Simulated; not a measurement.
Two-dimensional Zn, first-principles data

Zn:
```xyz
1
Lattice="2.5380 0.0000 0.0000 -1.2690 2.1980 0.0000 0.0000 0.0000 26.0000" Properties=species:S:1:pos:R:3 pbc="T T F"
Zn     0.0000     0.0000    13.0000
```
Free-standing layer in the xy plane with vacuum along z and no interaction between images.

Method: plane-wave PAW PBE. Lattice and atoms are relaxed at this level; other levels are named.

Structure:

```json
{
  "In-plane lattice": "a = 2.538 Å",
  "distance_between_the_outermost_nuclei": "0.00 Å"
}
```

Electronic structure:

```json
{
  "electronic_character": "metallic",
  "work_function": "4.11 eV"
}
```

Space group P6/mmm (flat triangular-type). The layer was typed in or built on a layer type; whether it exists free-standing was not checked. It is flat by the symmetry kept. The PBE relaxation kept the symmetry of its start; its stability against distortions is not shown here.

Potentials: the later of the program's two PAW sets.
